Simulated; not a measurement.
Monolayer Y (flat triangular-type, P6/mmm in the vacuum cell, 1 atoms) under equal strain ε along x and y, atoms relaxed, plane-wave PAW PBE. Strained cells keep size and symmetry, so buckling is not allowed; words on stability below refer to the unstrained layer.

```csv
ε (%),tension xx (N/m)
-4,?
-2,-0.86
0,0.00
2,0.75
4,1.39
```

Q: Fit the shown tensions and predict the withheld one.

A: A parabola gives σ = 0.00 + 40.2ε + (-137)ε² N/m, whose slope estimates C11 + C12. At ε = -0.04 that is -1.83 N/m. The run itself gave -1.88 N/m.

The layer was typed in or built on a layer type; whether it exists free-standing was not checked. It is flat by the symmetry kept. Symmetry was held in the PBE relaxation; whether a distortion lowers the energy is not shown. The final state is ferromagnetic, chosen from 2 collinear starts compared on coarse meshes (ties went to the first, and starts can fall back to one state), not a proven ground state.

Potentials: the later of the program's two PAW sets.
